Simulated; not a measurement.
Be2Sn:
```xyz
3
Lattice="0.0000 2.8805 2.8805 2.8805 0.0000 2.8805 2.8805 2.8805 0.0000" Properties=species:S:1:pos:R:3 pbc="T T T"
Sn     0.0000     0.0000     0.0000
Be     1.4402     1.4402     1.4402
Be     4.3207     4.3207     4.3207
```

Relaxed with PBEsol. Special points in fractions of this cell's reciprocal vectors: Γ (0.000, 0.000, 0.000); X (0.500, 0.000, 0.500); U (0.625, 0.250, 0.625); K (0.375, 0.375, 0.750); L (0.500, 0.500, 0.500); W (0.500, 0.250, 0.750).

**Question.** List the band energies nearest the Fermi level at these points for the unnamed program at the PBEsol level (PAW).

**Answer.** In eV from the Fermi level; about four levels below and three above (degenerate sets whole), none deeper than 8.9 eV; points with the same levels are listed once.

| k | below | above |
|---|---|---|
| Γ | – | 0.80 0.80 0.80 |
| X | -6.20 -3.58 -3.58 -0.40 | 0.57 6.83 6.83 |
| U | -8.39 -5.71 -5.25 -3.04 | 0.31 3.33 4.93 |
| L | -6.81 -1.27 -1.27 | 1.50 1.50 1.91 |
| W | -8.25 -5.27 -5.27 -4.43 | 2.80 2.80 4.21 |

Space group Fm-3m (fluorite or antifluorite type). The cell is a constructed one: a structure type filled with these elements; neither database checked (COD, Materials Project) lists it. Its standing as an ambient phase is unchecked. Symmetry was held in the PBEsol relaxation; its stability against distortions is not shown here. Spin–orbit coupling is left out wherever it is not named.

Potentials: the earlier of the program's two PAW sets. The files were generated under PBE; for other functionals the program regenerates the frozen cores, and for LDA and PBEsol the local potential too.
